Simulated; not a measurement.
MoN4Si2:
```
CELL_PARAMETERS angstrom
      2.90957     0.00000     0.00000
     -1.45478     2.51976     0.00000
      0.00000     0.00000    40.00000
ATOMIC_POSITIONS crystal
  N  0.33333 0.66667 0.41244
  Si 0.66667 0.33333 0.42515
  N  0.66667 0.33333 0.46885
  Mo 0.00000 0.00000 0.50000
  N  0.66667 0.33333 0.53115
  Si 0.66667 0.33333 0.57485
  N  0.33333 0.66667 0.58756
```
Free-standing layer in the xy plane with vacuum along z and no interaction between images.

Relaxed with PBE.

All from the unnamed program at the PBE level (PAW), unless another level is named. Give the band gap.

1.73 eV (indirect).

Predict the hole effective mass, in the valley at Γ.

1.7 mₑ.

Next, the electron effective mass with spin–orbit coupling, in the valley at K?

band 1: 0.40 mₑ; band 2: 0.44 mₑ.

Space group P-6m2 (MA2Z4 (prismatic core, outer Z over the empty site)-type). The layer was typed in or built on a layer type; whether it exists free-standing was not checked. The PBE relaxation kept the symmetry of its start; its stability against distortions is not shown here. No spin polarisation was allowed. Scalar-relativistic: spin–orbit coupling is off unless named, which matters more the heavier the elements.

Potentials: the later of the program's two PAW sets.
